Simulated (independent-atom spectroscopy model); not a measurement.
X-ray reflectivity of SiO₂ / Si₃N₄ / Si

Model calculation of the specular X-ray reflectivity by Parratt recursion with Névot-Croce roughness and Henke factors; no beam divergence or background; θ is the grazing angle of incidence, not 2θ. Photon energy 6930.3 eV; layers from the top.

```tsv
layer	density (g/cm³)	thickness (nm)	roughness of its top (nm)
SiO₂	2.18	22.9	0.98
Si₃N₄	2.82	1.76	0.48
Si	2.33	substrate	0.48
```

(θ (°), log₁₀ R): (0.100, -0.01), (0.150, -0.01), (0.200, -0.02), (0.250, -0.08), (0.300, -1.28), (0.350, -1.38), (0.400, -1.87), (0.450, -2.47), (0.500, -2.31), (0.550, -2.39), (0.600, -2.91), (0.650, -3.45), (0.700, -3.02), (0.750, -3.04), (0.800, -3.56), (0.850, -4.46), (0.900, -3.65), (0.950, -3.56), (1.000, -3.99), (1.050, -6.01), (1.100, -4.28), (1.150, -4.04), (1.200, -4.34), (1.250, -5.63), (1.300, -4.92), (1.350, -4.52), (1.400, -4.68), (1.450, -5.43), (1.500, -5.54), (1.550, -5.01), (1.600, -5.05), (1.650, -5.53), (1.700, -5.98), (1.750, -5.53), (1.800, -5.47), (1.850, -5.78), (1.900, -6.24), (1.950, -6.06), (2.000, -5.94), (2.050, -6.13), (2.100, -6.52), (2.150, -6.58), (2.200, -6.47), (2.250, -6.58), (2.300, -6.90), (2.350, -7.11), (2.400, -7.07), (2.450, -7.14), (2.500, -7.40), (2.550, -7.72)

The reflectivity stays below one half from 0.3° on. Away from its ends the grid shows 10 minima deeper than 0.02 in log₁₀ R, and log₁₀ R is -7.7 at 2.55°.
